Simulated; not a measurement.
Given:

TaC:
```
TaC
1.0
    2.76822     0.00000     0.00000
    0.00000     2.76822     0.00000
    0.00000     0.00000     2.76822
Ta C
1 1
Direct
  0.00000   0.00000   0.00000
  0.50000   0.50000   0.50000
```

This is the PBEsol-relaxed structure.

Question: All from PBEsol in a plane-wave PAW code, unless another level is named. Predict the bulk modulus (Birch–Murnaghan fit).

Answer: 312 GPa.

Question: Give the highest zone-centre frequency.

Answer: 299 cm⁻¹.

Question: Next, the elastic constants (relaxed ions, GPa)?

Answer: C11 = 609, C12 = 165, C44 = -5.1.

Space group Pm-3m (CsCl type). The cell is a constructed one: a structure type filled with these elements; neither database checked (COD, Materials Project) lists it. It is not the phase usual at ambient conditions (space group No. 225). The cell was relaxed with PBEsol under the symmetry of its start. At this level the phase is mechanically unstable. The run is not spin-polarised. As this level gives no gap, shear constants depend on the k-mesh and smearing (Fermi–Dirac, 0.1 eV here). As this level gives no gap, phonon frequencies hold no LO–TO term and depend on the k-mesh and smearing (Fermi–Dirac, 0.1 eV here). Scalar-relativistic: spin–orbit coupling is off unless named, which matters more the heavier the elements.

Potentials: the earlier of the program's two PAW sets. The files were generated under PBE; for other functionals the program regenerates the frozen cores, and for LDA and PBEsol the local potential too.
